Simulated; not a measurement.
Input file for the program:

Input:
```yaml
crystal:
  lattice:
    - [3.1872780403, 0.0, 0.0]
    - [-1.5936390202, 2.7602637519, 0.0]
    - [0.0, 0.0, 10.2351287719]
  atoms:
    - { symbol: Mg, position: [0.0, 0.0, 0.0] }
    - { symbol: Mg, position: [0.0, 0.0, 0.5] }
    - { symbol: Mg, position: [0.3333333333, 0.6666666667, 0.25] }
    - { symbol: Mg, position: [0.6666666667, 0.3333333333, 0.75] }
kpoints:
  mp_grid: { grid: [15, 15, 4] }
  band_path:
    path:
      - [[0.0, 0.0, 0.0], [0.5, 0.0, 0.0], [0.3333333333, 0.3333333333, 0.0], [0.0, 0.0, 0.0], [0.0, 0.0, 0.5], [0.5, 0.0, 0.5], [0.3333333333, 0.3333333333, 0.5], [0.0, 0.0, 0.5]]  # Γ-M-K-Γ-A-L-H-A
      - [[0.5, 0.0, 0.5], [0.5, 0.0, 0.0]]  # L-M
      - [[0.3333333333, 0.3333333333, 0.5], [0.3333333333, 0.3333333333, 0.0]]  # H-K
    npoints: 12
hamiltonian:
  xc: r2scan
  dispersion: d4
  pseudopotentials: { kind: paw }
scf:
  n_extra_bands: 8
  convergence: { dr2_threshold: 0.0000000001 }
  occupations: { method: gaussian, width: 0.1 }
checkpoint: { write: metal.run }
output:
  forces: true
  stress: true
  eigenvalues: true
  cutoff_correction: 700 eV
  dos:
    e_range: [-15.0, 12.0]
    de: 0.05
    nscf_kmesh: { grid: [22, 22, 6] }
    projected: { site_lists: { cell: [Mg] } }
```

Output (shortened):

```
Pseudopotential: Mg, paw, valence charge 10
Functional definition: r2SCAN
Crystal: 4 atoms, lattice volume = 90.046 Å³
Basis set: ecut = 500 eV, 2287 PW (Γ), exchange–correlation on 96×96×300 points (64 copies of the dense FFT grid, shifted against one another)
Bands: 28, of which v1, the nominal top of the filled ones, is band 20 counted from 1 (19 counted from 0)
Symmetry: 24 space group operations
Space group: P63/mmc (ITA 194), of the structure as read, at distance tolerance 4.5e-5 Å
k-points: 81 of 900
SCF iter   1: F=—  HF=-7705.687428 eV  |F-HF|=—  |Δ(HF+E_count)|=         —  Δρ=7.39e-3  dr2=1.63e-2  dr2_τ=1.32e-3  ethr=1.77e-3  ⟨swp⟩=7.0  Hψ=10742  notcnv=0  defer=31
preconditioner: auto → Kerker (q_TF=auto, 2.383 Å⁻¹)
SCF iter   2: F=—  HF=-7705.704614 eV  |F-HF|=—  |Δ(HF+E_count)|=   1.72e-2  Δρ=3.21e-3  dr2=4.45e-3  dr2_τ=1.09e-4  ethr=4.08e-5  ⟨swp⟩=2.0  Hψ=4984  notcnv=0  defer=200
SCF iter   3: F=—  HF=-7705.705627 eV  |F-HF|=—  |Δ(HF+E_count)|=   1.01e-3  Δρ=9.56e-4  dr2=8.41e-4  dr2_τ=1.47e-5  ethr=1.11e-5  ⟨swp⟩=2.0  Hψ=3395  notcnv=0  defer=200
SCF iter   4: F=—  HF=-7705.705824 eV  |F-HF|=—  |Δ(HF+E_count)|=   1.96e-4  Δρ=1.79e-4  dr2=4.15e-5  dr2_τ=5.64e-7  ethr=2.10e-6  ⟨swp⟩=1.0  Hψ=2068  notcnv=0  defer=200
SCF iter   5: F=—  HF=-7705.705814 eV  |F-HF|=—  |Δ(HF+E_count)|=   9.37e-6  Δρ=3.43e-5  dr2=6.64e-7  dr2_τ=2.65e-8  ethr=1.04e-7  ⟨swp⟩=3.0  Hψ=3262  notcnv=0  defer=200
SCF iter   6: F=—  HF=-7705.705813 eV  |F-HF|=—  |Δ(HF+E_count)|=   8.90e-7  Δρ=5.71e-6  dr2=1.99e-8  dr2_τ=5.38e-10  ethr=1.66e-9  ⟨swp⟩=2.9  Hψ=3728  notcnv=0  defer=200
SCF iter   7: F=—  HF=-7705.705813 eV  |F-HF|=—  |Δ(HF+E_count)|=   9.27e-9  Δρ=1.46e-6  dr2=2.56e-9  dr2_τ=2.22e-11  ethr=4.96e-11  ⟨swp⟩=2.0  Hψ=3543  notcnv=0  defer=200
SCF iter   8: F=—  HF=-7705.705813 eV  |F-HF|=—  |Δ(HF+E_count)|=  1.75e-10  Δρ=6.12e-7  dr2=3.24e-10  dr2_τ=1.09e-11  ethr=6.39e-12  ⟨swp⟩=2.6  Hψ=3712  notcnv=0  defer=200
SCF iter   9: F=-7705.705813 eV  HF=-7705.705813 eV  |F-HF|=5.46e-12  |Δ(HF+E_count)|=  2.31e-10  Δρ=9.88e-8  dr2=1.26e-11  dr2_τ=1.07e-13  ethr=1.00e-12  ⟨swp⟩=8.8  Hψ=9153  notcnv=0
WARN: dispersion: an atom stands within reach of a switch of its C6 between two reference coordination numbers of its element …
SCF 1 converged in 9 iterations: F = -7705.705813 eV  dr2 = 1.26e-11
NSCF: frozen V_eff on 111 k-points
NSCF: frozen V_eff on 208 k-points
SCF converged after 9 iterations
Free energy (F): -7705.705813 eV
Harris-Foulkes:  -7705.705813 eV  (|F-HF|=5.46e-12)
Internal energy: -7705.696614 eV  (E = F + TS)
E sigma→0 (E₀):  -7705.701214 eV
Entropy (-TS):   -0.009199 eV (-2.300 meV/atom)
Estimated correction to a cutoff of 700 eV: -0.005503 eV
Fermi energy:    5.828184 eV
--- Per-component energies (eV) ---
  E_band       = -1479.833618
  E_kinetic    = 297.651693
  E_local      = -6456.148451  (includes V_loc(G=0)·N_el)
  E_nonlocal   = 383.524279
  E_hartree    = 2305.944331
  E_xc         = -105.757316
  E_vxc        = -153.531106  (∫ρ·V_xc dr)
  E_paw        = -1184.966317  (= ΣΔE_a)
  E_vpaw       = -173.228461  (= ΣTr[D̂ρ^β])
  E_aug_tail   = -0.000006  (compensation charges beyond the density's cutoff)
  E_vtau       = 10.009755  (kinetic-family band-sum trace: ∫τ·v_τ [+ j·A + Jᵃ·Aᵃ] dr)
  E_ewald      = -2945.730260
  E_disp       = -0.109734  (pairwise vdW)
  E_core_change = -0.104833  (= ΣΔE_core)
  E_smearing   = -0.009199  (= −TS)
  E_closure    =  0.000000  (closes the sum)
  Σ components = -7705.705813   (vs F -7705.705813, Δ=0.00e0)
  [band-id]    e_kinetic+e_local+e_nonlocal+2·e_hartree+e_vxc+e_vpaw+e_augmentation_tail+e_vtau = -1479.833635   (vs E_band -1479.833618, Δ=-1.75e-5)
--- Forces (eV/Å), atoms counted from 1 ---
  atom   1  Mg     0.00000000     0.00000000     0.00000000
  atom   2  Mg     0.00000000     0.00000000     0.00000000
  atom   3  Mg     0.00000000     0.00000000     0.00000000
  atom   4  Mg     0.00000000     0.00000000     0.00000000
  max |Σ_I F_I| component: 1.85e-17 eV/Å
--- Stress (GPa, compression-positive) ---
        0.001158       0.000000       0.000000
        0.000000       0.001158       0.000000
        0.000000       0.000000       0.002842
  P = ⅓ Tr σ = 0.0017 GPa (0.017 kbar)
--- Band table (eV; the first three rows and the last of 81) ---
  k-point 0: bands = ["-73.1409", "-73.1393", "-73.1390", "-73.1374", "-38.2578", "-38.2394", "-38.2377", "-38.2259", "-38.2259", "-38.2233", "-38.2233", "-38.2225", "-38.2225", "-38.2200", "-38.2200", "-38.2192", "-1.6501", "-0.1245", "-0.1215", "3.9576", …
  k-point 1: bands = ["-73.1408", "-73.1399", "-73.1385", "-73.1375", "-38.2564", "-38.2460", "-38.2311", "-38.2257", "-38.2257", "-38.2241", "-38.2241", "-38.2217", "-38.2217", "-38.2206", "-38.2202", "-38.2202", "-1.5538", "-0.7876", "0.7236", "2.9244", …
  k-point 2: bands = ["-73.1404", "-73.1404", "-73.1379", "-73.1379", "-38.2522", "-38.2522", "-38.2251", "-38.2251", "-38.2251", "-38.2251", "-38.2248", "-38.2248", "-38.2208", "-38.2208", "-38.2208", "-38.2208", "-1.2657", "-1.2657", "1.7452", "1.7452", …
  k-point 80: bands = ["-73.1371", "-73.1371", "-73.1367", "-73.1367", "-38.2486", "-38.2486", "-38.2460", "-38.2460", "-38.2417", "-38.2417", "-38.2399", "-38.2399", "-38.2297", "-38.2297", "-38.2288", "-38.2288", "5.2529", "5.2529", "5.4906", "5.4906", …
```

Cost: around 70 core-seconds (rough) on shared cores.

Space group P6_3/mmc (dhcp (α-La type)). The workflow started from a Materials Project entry (that database holds measured and hypothetical structures alike). Its sites differ from those of the usual phase in this space group: another stacking or structure type. Symmetry was held in the r²SCAN+D4 relaxation; whether a distortion lowers the energy is not shown. The pairwise dispersion correction was not fitted to metals.

Potentials: the later of the program's two PAW sets.

The program is a plane-wave DFT code.
